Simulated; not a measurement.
Gd:
```cif
data_Gd
_chemical_formula_sum 'Gd1'
_space_group_name_H-M_alt 'P 1'
_space_group_IT_number 1
_cell_length_a 3.65651
_cell_length_b 3.65651
_cell_length_c 3.65651
_cell_angle_alpha 60.000
_cell_angle_beta 60.000
_cell_angle_gamma 60.000
loop_
_space_group_symop_operation_xyz
  'x, y, z'
loop_
_atom_site_label
_atom_site_type_symbol
_atom_site_fract_x
_atom_site_fract_y
_atom_site_fract_z
_atom_site_occupancy
Gd1 Gd 0.00000 0.00000 0.00000 1
```
The run started spin-polarised and ended ferromagnetic.

Relaxed with r²SCAN.

### Question
Which orbitals make up the states near the Fermi level in r²SCAN (plane waves, PAW)?

### Answer
Within 0.5 eV of the Fermi level: Gd 5d 82 %, Gd 6s 8 %, outside the projected shells 7 %. Projections are on Löwdin-orthogonalised atomic valence shells; empty p or d shells of many metals are not among them.

### Question
Tabulate the density of states.

### Answer
States/eV per cell of 1 atom, in 0.25 eV bins, energy from the Fermi level.

| E (eV) | total | Gd 4f | Gd 5d | Gd 6s |
|---|---|---|---|---|
| -5.95 | 0.00 | 0.00 | 0.00 | 0.00 |
| -5.70 | 28.00 | 27.98 | 0.01 | 0.00 |
| -5.45 | 0.02 | 0.00 | 0.00 | 0.01 |
| -5.20 | 0.04 | 0.00 | 0.00 | 0.03 |
| -4.95 | 0.05 | 0.00 | 0.00 | 0.05 |
| -4.70 | 0.06 | 0.00 | 0.00 | 0.06 |
| -4.45 | 0.08 | 0.00 | 0.00 | 0.07 |
| -4.20 | 0.09 | 0.00 | 0.01 | 0.08 |
| -3.95 | 0.11 | 0.00 | 0.01 | 0.09 |
| -3.70 | 0.14 | 0.00 | 0.02 | 0.11 |
| -3.45 | 0.19 | 0.00 | 0.03 | 0.14 |
| -3.20 | 0.24 | 0.00 | 0.06 | 0.17 |
| -2.95 | 0.35 | 0.00 | 0.14 | 0.20 |
| -2.70 | 0.41 | 0.00 | 0.19 | 0.21 |
| -2.45 | 0.44 | 0.00 | 0.22 | 0.21 |
| -2.20 | 0.53 | 0.00 | 0.30 | 0.21 |
| -1.95 | 0.65 | 0.00 | 0.42 | 0.20 |
| -1.70 | 0.81 | 0.00 | 0.59 | 0.19 |
| -1.45 | 1.01 | 0.00 | 0.79 | 0.19 |
| -1.20 | 1.02 | 0.01 | 0.81 | 0.17 |
| -0.95 | 1.11 | 0.01 | 0.91 | 0.15 |
| -0.70 | 1.29 | 0.01 | 1.07 | 0.14 |
| -0.45 | 1.55 | 0.02 | 1.30 | 0.14 |
| -0.20 | 1.49 | 0.03 | 1.20 | 0.14 |
| 0.05 | 1.11 | 0.02 | 0.90 | 0.08 |
| 0.30 | 0.89 | 0.01 | 0.74 | 0.05 |
| 0.55 | 1.40 | 0.11 | 1.14 | 0.08 |
| 0.80 | 2.13 | 0.35 | 1.58 | 0.09 |
| 1.05 | 1.86 | 0.70 | 1.01 | 0.06 |
| 1.30 | 5.25 | 3.94 | 1.12 | 0.09 |
| 1.55 | 20.61 | 19.37 | 1.07 | 0.02 |
| 1.80 | 2.95 | 1.97 | 0.94 | 0.01 |
| 2.05 | 1.69 | 0.53 | 1.06 | 0.04 |
| 2.30 | 1.72 | 0.27 | 1.34 | 0.05 |
| 2.55 | 2.27 | 0.19 | 1.84 | 0.12 |
| 2.80 | 1.41 | 0.07 | 1.20 | 0.08 |
| 3.05 | 1.22 | 0.04 | 1.08 | 0.05 |
| 3.30 | 1.27 | 0.04 | 1.15 | 0.04 |
| 3.55 | 1.15 | 0.03 | 1.04 | 0.03 |
| 3.80 | 1.12 | 0.02 | 1.02 | 0.03 |
| 4.05 | 1.26 | 0.03 | 1.13 | 0.04 |
| 4.30 | 1.19 | 0.02 | 1.08 | 0.03 |
| 4.55 | 1.28 | 0.01 | 1.17 | 0.04 |
| 4.80 | 1.24 | 0.01 | 1.13 | 0.04 |

Space group Fm-3m (fcc (Cu type)). The workflow started from a Materials Project entry (that database holds measured and hypothetical structures alike); the Crystallography Open Database copy checked does not list it. It is not the phase usual at ambient conditions (space group No. 194). The cell was relaxed with r²SCAN under the symmetry of its start; its stability against distortions is not shown here. The final state is ferromagnetic, chosen from 3 collinear starts compared on coarse meshes (ties went to the first, and starts can fall back to one state), not a proven ground state. The 4f shell is half filled, with all seven electrons in one spin channel, so this spin state leaves no choice of 4f orbitals. No Hubbard U is applied. Spin–orbit coupling is left out wherever it is not named.

Potentials: the earlier of the program's two PAW sets. The files were generated under PBE; for other functionals the program regenerates the frozen cores, and for LDA and PBEsol the local potential too.
